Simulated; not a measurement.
**Electric field gradients in SrLi2SnS4**

The cell is a measured structure from the Crystallography Open Database (COD), ions relaxed with PBE at fixed cell.

```cif
data_SrLi2SnS4
_symmetry_space_group_name_H-M 'I-42m'
_symmetry_Int_Tables_number 121
_cell_length_a 6.6590
_cell_length_b 6.6590
_cell_length_c 7.9180
_cell_angle_alpha 90.000
_cell_angle_beta 90.000
_cell_angle_gamma 90.000
loop_
_atom_site_label
_atom_site_type_symbol
_atom_site_symmetry_multiplicity
_atom_site_Wyckoff_symbol
_atom_site_fract_x
_atom_site_fract_y
_atom_site_fract_z
Li Li 4 d 0.5000 0.0000 0.2500
Sr Sr 2 b 0.0000 0.0000 0.5000
Sn Sn 2 a 0.0000 0.0000 0.0000
S S 8 i 0.2094 0.2094 0.8255
```

One atom of each set is listed; the run and its k-mesh use a cell of 8 atoms with edges of 6.15, 6.15, 6.15 Å.

Level of theory: DFT, r2SCAN, plane waves and PAW, scalar-relativistic, 500 eV cutoff, Γ-centred 6×6×6 k-points, Fermi–Dirac smearing 0.02 eV.

V_zz is the principal component of the electric field gradient with the largest magnitude, η = (V_xx − V_yy)/V_zz and C_Q = eQV_zz/h.

⁷Li: I = 3/2, Q = -40.10 mb; ⁸⁷Sr: I = 9/2, Q = 305.0 mb; ³³S: I = 3/2, Q = -69.40 mb. Quadrupole moments are those of Pyykkö's year-2017 table.

Q: Which values are expected at the nuclei?

A: 

```csv
site,atoms,first shell,V_zz (10²¹ V/m²),η,C_Q (MHz)
Li,2,4 S at 2.46 Å,0.21,0.00,-0.206
Sr,1,8 S at 3.07–3.25 Å,0.21,0.00,1.55
Sn,1,4 S at 2.41 Å,0.28,0.00,–
S,4,"1 Sn at 2.41 Å, 2 Li at 2.46 Å; also 2 Sr at 3.07–3.25 Å",13.41,0.11,-22.5
```

An axis of threefold or higher order runs through Li, Sr and Sn, so V_zz lies along it and η is zero. At S V_zz points along its one bond to Sn (within 1°).

Sn has no stable isotope with a ground-state quadrupole moment in the table, so no C_Q is given.

The largest force is 0.3 eV/Å, so the atoms aren't at the calculated equilibrium and relaxing them would move these values. Without spin–orbit coupling (the program notes it for Sn and Sr) the gradients can shift by some per cent, and by up to a factor of two, as the program warns. With these PAW files V_zz is typically within 2 to 3 % of all-electron values, but misses above 10 % occur on Li, Sn.

The run took 53 s of wall time (52 s of CPU time) and 0.82 GiB at its peak, on 1 thread of Arm Neoverse V1 (aarch64; 28 cores open to the job, memory cap 3.0 GiB, no GPU), a shared host with a load of 1.0 a core.
